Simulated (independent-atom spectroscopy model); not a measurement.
**X-ray reflectivity of NiO / W / GaN**

Simulated: specular X-ray reflectivity by Parratt recursion with Névot-Croce roughness and Henke factors; no beam divergence or background; θ is the grazing angle of incidence, not 2θ. Photon energy 17479.3 eV; layers from the top.

```
layer  density (g/cm³)  thickness (nm)  roughness of its top (nm)
  NiO             5.82            1.89                       0.15
    W            16.49            2.08                       0.16
  GaN             6.15       substrate                       0.47
```

```
θ (°)  log₁₀ R
  0.1    -0.03
 0.15    -0.08
  0.2    -0.55
 0.25    -0.87
  0.3    -1.18
 0.35    -1.50
  0.4    -1.83
 0.45    -2.20
  0.5    -2.58
 0.55    -2.93
  0.6    -3.15
 0.65    -3.23
  0.7    -3.28
 0.75    -3.34
  0.8    -3.45
 0.85    -3.59
  0.9    -3.75
 0.95    -3.90
    1    -4.00
 1.05    -4.05
  1.1    -4.07
 1.15    -4.09
  1.2    -4.13
 1.25    -4.21
  1.3    -4.33
 1.35    -4.48
  1.4    -4.68
 1.45    -4.93
  1.5    -5.25
 1.55    -5.66
  1.6    -6.16
 1.65    -6.35
  1.7    -6.07
 1.75    -5.81
  1.8    -5.64
 1.85    -5.53
  1.9    -5.45
 1.95    -5.41
    2    -5.39
 2.05    -5.39
```

The reflectivity stays below one half from 0.2° on. Away from its ends the grid shows 1 minimum deeper than 0.02 in log₁₀ R, and log₁₀ R is -5.4 at 2.05°.
